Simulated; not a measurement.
SiO2:
```xyz
12
Lattice="4.4509 2.4720 0.0000 -4.4509 2.4720 0.0000 -3.3404 0.0000 8.2010" Properties=species:S:1:pos:R:3 pbc="T T T"
Si    -3.8252     3.2289     2.5665
Si     0.4847     1.7151     5.6345
Si     2.1549     3.2289     1.5340
Si    -5.4954     1.7151     6.6670
O     -2.8173     1.9644     2.4811
O     -0.5231     2.9797     5.7199
O      1.1471     1.9644     1.6194
O     -4.4875     2.9797     6.5816
O     -2.5053     4.6577     6.1507
O     -0.8351     0.2864     2.0502
O      0.5553     1.2360     4.1005
O     -2.2255     1.2360     0.0000
```

Relaxed with PBEsol.

Give the optical modes at the zone centre with their infrared activity from DFPT, PBEsol (plane waves, PAW).

Transverse frequencies, without the LO–TO term; a row sums one degenerate level.

```tsv
ω (cm⁻¹)	degeneracy	IR ((D/Å)²/amu)	activity	symmetry
66	1	0.00	IR-inactive	Bg
69	1	0.00	IR-inactive	Au
82	1	0.11	IR	Bu
95	1	0.00	IR-inactive	Ag
187	1	0.21	IR	Au
203	1	0.00	IR-inactive	Ag
258	1	0.55	IR	Au
267	1	0.98	IR	Bu
297	1	0.00	IR-inactive	Bg
324	1	0.00	IR-inactive	Bg
354	1	0.44	IR	Bu
374	1	0.00	IR-inactive	Ag
398	1	2.77	IR	Au
409	1	0.00	IR-inactive	Bg
413	1	17.64	IR	Bu
424	1	0.00	IR-inactive	Ag
429	1	7.44	IR	Au
439	1	12.72	IR	Bu
484	1	6.08	IR	Au
677	1	0.00	IR-inactive	Bg
741	1	0.00	IR-inactive	Ag
759	1	1.53	IR	Au
761	1	0.00	IR-inactive	Ag
766	1	6.50	IR	Bu
791	1	0.00	IR-inactive	Bg
1054	1	60.72	IR	Bu
1055	1	0.00	IR-inactive	Bg
1057	1	0.00	IR-inactive	Ag
1058	1	57.16	IR	Au
1080	1	41.53	IR	Bu
1141	1	20.50	IR	Bu
1154	1	0.00	IR-inactive	Bg
1231	1	2.52	IR	Au
```

How high does the top mode go among those that the LO–TO term moves?

1209 cm⁻¹ for q along x, 1252 cm⁻¹ for q along y, 1256 cm⁻¹ for q along z.

Space group C2/c. The first step of the workflow began from a Materials Project structure, measured or hypothetical; the Crystallography Open Database files this formula in space group No. 15, but the cells were not matched. It is not the phase usual at ambient conditions (space group No. 92, 152, 154). The PBEsol relaxation kept the symmetry of its start; of distortions, only those at the zone centre were tested.

Potentials: the later of the program's two PAW sets.
